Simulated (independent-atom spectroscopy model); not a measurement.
Model calculation of the specular X-ray reflectivity by Parratt recursion with Névot-Croce roughness and Henke factors; no beam divergence or background; θ is the grazing angle of incidence, not 2θ. Photon energy 8047.8 eV (λ = 1.5406 Å).

Q: A film of Ti lies on Si (density 2.33 g/cm³, roughness 0.88 nm). What thickness, density and surface roughness give this curve?

```csv
θ (°),log₁₀ R
0.07,-0.02
0.09,-0.03
0.11,-0.03
0.13,-0.04
0.15,-0.05
0.17,-0.06
0.19,-0.07
0.21,-0.09
0.23,-0.11
0.25,-0.15
0.27,-0.27
0.29,-0.65
0.31,-0.79
0.33,-1.20
0.35,-1.23
0.37,-1.30
0.39,-1.69
0.41,-1.71
0.43,-1.63
0.45,-1.87
0.47,-2.18
0.49,-2.03
0.51,-1.99
0.53,-2.25
0.55,-2.52
0.57,-2.36
0.59,-2.30
0.61,-2.50
0.63,-2.79
0.65,-2.68
0.67,-2.56
0.69,-2.69
0.71,-2.99
0.73,-3.00
0.75,-2.83
0.77,-2.86
0.79,-3.10
0.81,-3.27
0.83,-3.12
0.85,-3.05
0.87,-3.20
0.89,-3.44
0.91,-3.41
0.93,-3.27
0.95,-3.31
0.97,-3.52
0.99,-3.65
1.01,-3.52
1.03,-3.46
1.05,-3.58
1.07,-3.78
1.09,-3.78
1.11,-3.66
1.13,-3.68
1.15,-3.84
1.17,-3.97
1.19,-3.89
1.21,-3.83
1.23,-3.90
1.25,-4.07
```

A: The curve was made with thickness 46.7 nm, density 3.87 g/cm³ and roughness 0.37 nm. In a fit the fringe spacing fixes the thickness, the fringe contrast, and the critical angle where the film's is the higher one, the density, and the decay at high angle the roughness. Three successive clear minima on this grid, from 0.99° to 1.17°, give λ/(2Δsin θ) ≈ 49 nm without a refraction correction.
